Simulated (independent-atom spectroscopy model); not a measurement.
X-ray reflectivity of NbN / Sc / SiO₂ / MoS₂ / GaN

Simulated: specular X-ray reflectivity by Parratt recursion with Névot-Croce roughness and Henke factors; no beam divergence or background; θ is the grazing angle of incidence, not 2θ. Photon energy 6930.3 eV; layers from the top.

```
layer  density (g/cm³)  thickness (nm)  roughness of its top (nm)
  NbN             7.39            10.6                        0.4
   Sc              2.6              49                       0.39
 SiO₂             2.19            14.6                       0.48
 MoS₂             4.99            5.03                       0.34
  GaN             6.15       substrate                       0.13
```

(θ (°), log₁₀ R): (0.060, -0.01), (0.070, -0.01), (0.080, -0.01), (0.090, -0.01), (0.100, -0.01), (0.110, -0.02), (0.120, -0.02), (0.130, -0.02), (0.140, -0.02), (0.150, -0.02), (0.160, -0.02), (0.170, -0.03), (0.180, -0.03), (0.190, -0.03), (0.200, -0.03), (0.210, -0.03), (0.220, -0.04), (0.230, -0.04), (0.240, -0.04), (0.250, -0.05), (0.260, -0.05), (0.270, -0.06), (0.280, -0.06), (0.290, -0.08), (0.300, -0.08), (0.310, -0.08), (0.320, -0.10), (0.330, -0.14), (0.340, -0.10), (0.350, -0.10), (0.360, -0.13), (0.370, -0.22), (0.380, -0.18), (0.390, -0.15), (0.400, -0.19), (0.410, -0.26), (0.420, -0.31), (0.430, -0.30), (0.440, -0.30), (0.450, -0.33), (0.460, -0.40), (0.470, -0.49), (0.480, -0.55), (0.490, -0.56), (0.500, -0.58), (0.510, -0.64), (0.520, -0.75), (0.530, -0.89), (0.540, -1.02), (0.550, -1.08), (0.560, -1.11), (0.570, -1.18), (0.580, -1.32), (0.590, -1.55), (0.600, -1.84), (0.610, -2.03), (0.620, -2.02), (0.630, -2.02), (0.640, -2.18), (0.650, -2.55)

The reflectivity stays below one half from 0.45° on. Away from its ends the grid shows 2 minima deeper than 0.02 in log₁₀ R, and log₁₀ R is -2.5 at 0.65°.
